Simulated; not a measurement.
Relaxed structures of P for which phonons were computed (DFPT at Γ and, for small cells, zone-boundary points). These are r2SCAN (plane waves to 500 eV, PAW, scalar-relativistic) values and carry that method's errors.

| structure | E − E(Cmce, oS8, black phosphorus structure) (eV/atom) | V (Å³/atom) |
|---|---|---|
| R-3m, hR2, AFLOW prototype A_hR2_166_c (A7, as in As) | 0.09 | 16.07 |
| Pm-3m, cP1, simple cubic type | 0.16 | 14.46 |
| P6₃/mmc, hP2 | 0.51 | 15.08 |

### Question
Which of them are dynamically unstable at the sampled points?

### Answer
- R-3m, hR2, AFLOW prototype A_hR2_166_c (A7, as in As): nothing beyond 15i cm⁻¹
- Pm-3m, cP1, simple cubic type: unstable, lowest mode about 250i cm⁻¹
- P6₃/mmc, hP2: unstable, lowest mode about 280i cm⁻¹

The lowest structure calculated, Cmce, oS8, black phosphorus structure, is not among these; it lies 0.09 eV/atom below the lowest of them. 1 run with a doubtful electronic state, a coarser numerical grid, an end not at rest or a source that can't be used is left out. 7 generated cells of layers, chains or molecules, poorly bound without dispersion, are left out. Each run could gain symmetry but not lose that of its start, so entries can be saddle points. The A7 and simple cubic structures are known high-pressure forms of phosphorus, here relaxed at zero pressure; the P6₃/mmc cell was drawn at random and is hypothetical. The black phosphorus reference is itself layered and was also run without a dispersion correction. Static energies at zero pressure. Each cell has its own k-point mesh; the last digit of the simple cubic energy difference still depends on that mesh. No spin polarisation in the result.
